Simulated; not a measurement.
Input:

BePt:
```cif
data_BePt
_chemical_formula_sum 'Be1 Pt1'
_space_group_name_H-M_alt 'P4/mmm'
_space_group_IT_number 123
_space_group_name_Hall '-P 4 2'
_cell_length_a 2.77247
_cell_length_b 2.77247
_cell_length_c 2.92114
_cell_angle_alpha 90.000
_cell_angle_beta 90.000
_cell_angle_gamma 90.000
loop_
_atom_site_label
_atom_site_type_symbol
_atom_site_symmetry_multiplicity
_atom_site_Wyckoff_symbol
_atom_site_fract_x
_atom_site_fract_y
_atom_site_fract_z
_atom_site_occupancy
Be1 Be 1 d 0.50000 0.50000 0.50000 1
Pt1 Pt 1 a 0.00000 0.00000 0.00000 1
```

This is the PBEsol-relaxed structure.

Question: All from plane-wave PAW PBEsol, unless another level is named. Estimate the highest zone-centre frequency.

Answer: 368 cm^-1.

Question: Next, the Hill bulk and shear moduli?

Answer: 230 and 92.6 GPa.

The cell is a constructed one: a structure type filled with these elements; neither database checked (COD, Materials Project) lists it. Whether it is the stable phase at ambient conditions was not checked. The cell is a CsCl-type arrangement (Pm-3m when undistorted) stretched along c; the relaxation settled at this tetragonal shape with almost no stress left. The cell was relaxed with PBEsol under the symmetry of its start; of distortions, only those at the zone centre were tested. The run is not spin-polarised. As this level gives no gap, shear constants depend on the k-mesh and smearing (Fermi–Dirac, 0.1 eV here). As this level gives no gap, phonon frequencies hold no LO–TO term and depend on the k-mesh and smearing (Fermi–Dirac, 0.1 eV here). On the denser mesh and wider smearing of the elastic run this cell carries a stress of 0.4 GPa. Scalar-relativistic: spin–orbit coupling is off unless named, which matters more the heavier the elements.

Potentials: the earlier of the program's two PAW sets. The files were generated under PBE; for other functionals the program regenerates the frozen cores, and for LDA and PBEsol the local potential too.
